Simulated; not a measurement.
**Pressure against volume in PrMg₂**

The cell was reached from a generator's guess, though it ends in a space group that the part of the Crystallography Open Database at hand lists for this formula.

These are results of DFT PBE, scalar-relativistic, plane waves, PAW, and for the lanthanide a 4f-in-core norm-conserving potential, in the program, not measurements. Settings of the last relaxation (6-atom cell): 660 eV, 6×6×6 k points, Gaussian smearing of 0.10 eV, no spin polarisation.

```cif
data_structure
_symmetry_space_group_name_H-M 'Fd-3m:1'
_symmetry_Int_Tables_number 227
_cell_length_a 8.7080
_cell_length_b 8.7080
_cell_length_c 8.7080
_cell_angle_alpha 90.000
_cell_angle_beta 90.000
_cell_angle_gamma 90.000
_cell_volume 660.33
loop_
_atom_site_label
_atom_site_type_symbol
_atom_site_symmetry_multiplicity
_atom_site_Wyckoff_symbol
_atom_site_fract_x
_atom_site_fract_y
_atom_site_fract_z
_atom_site_occupancy
Pr1 Pr 8 a 0.25000 0.25000 0.25000 1
Mg1 Mg 16 d 0.37500 0.62500 0.37500 1
```

The cell was set to several volumes, with shape and atoms relaxed at each where symmetry leaves them free. Pressure is positive in compression, and energies count from the lowest row. No row has a gap on its mesh.

```
row  V (Å³/atom)  P (GPa)  ΔE (meV/atom)
  1       24.212     6.05           56.4
  2       25.037        ?              ?
  3       25.863     2.62           12.7
  4       26.688     1.23            3.0
  5       27.514     0.02            0.0
  6       28.339    -1.04            2.8
  7       29.164    -1.97           10.8
  8       30.265    -3.02           28.2
```

Question: Find B = −V·ΔP/ΔV from rows 4 and 6 and from rows 1 and 3, and from the two its slope B′ and its value B0 at zero pressure.

Answer: Rows 4 and 6 give −(26.688 + 28.339)/2 × (-1.04 − (1.23))/(28.339 − 26.688) = 37.8 GPa at a mean pressure of 0.09 GPa. Rows 1 and 3 give −(24.212 + 25.863)/2 × (2.62 − (6.05))/(25.863 − 24.212) = 52.0 GPa at a mean pressure of 4.33 GPa. So B′ = (52.0 − 37.8)/(4.33 − (0.09)) = 3.35 and B0 = 37.8 − 3.35 × (0.09) = 37.5 GPa. A third-order Birch–Murnaghan fit to all the energies gives B0 = 37.8 GPa and B′ = 3.6.

Question: Estimate the pressure and energy of row 2.

Answer: From row 5, V0 = 27.514 × (1 + (0.02)/37.5) = 27.529 Å³/atom. Murnaghan's form P = (B0/B′)·[(V0/V)^B′ − 1] gives (37.5/3.35) × [(27.529/25.037)^3.35 − 1] = 4.19 GPa; the computed pressure is 4.22 GPa, so the estimate is off by -0.03 GPa. The work of compression from row 3, with the mean of the two pressures, gives ΔE = 12.7 + (4.19 + 2.62)/2 × (25.863 − 25.037)/160.2 × 1000 = 30.3 meV/atom (1 eV/Å³ = 160.2 GPa); the computed value is 30.1 meV/atom.

All volumes keep the k mesh of the relaxed cell. Symmetry constrained the relaxation, so the result can be a saddle point.

The lanthanide is trivalent by construction, without f bands, f moments or other valences.

Wall times with 6 atoms in the input, where recorded: PBE single point (7 runs), 8.2 to 13 s each; PBE cell relaxation (2 runs), 6.3 to 28 s each. They ran on one thread of Arm Neoverse V2. Launch command: `dft run input.yaml --threads 1 --pin off --max-ram 2816MiB --backend cpu --events-out ev --progress --plain --runs-dir out`. The times give a sense of scale, and aren't a controlled comparison. The hosts were shared with other jobs. The program was a development build.
